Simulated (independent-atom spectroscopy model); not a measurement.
**Ion backscattering of NdPb₆F₁₅**

Material: NdPb₆F₁₅, density 7.438 g/cm³ (from a DFT-relaxed cell). Calculated for a thin film: kinematic factor at the mean atomic weight, Rutherford cross section in the laboratory frame with L'Ecuyer screening, area = atoms × cross section. Energy loss, isotope splitting and nuclear resonances are left out, resolution is ideal, and atoms about as light as the ion give no peak.

Conditions: 0.1 MeV ¹H ions, scattering angle 120°.

```tsv
energy (keV)	assignment	relative intensity	kinematic factor	cross section (b/sr)
85.3	F	3.6	0.8528	18.4
97.9	Nd	9.6	0.9793	733
98.6	Pb	100.0	0.9855	1280
```
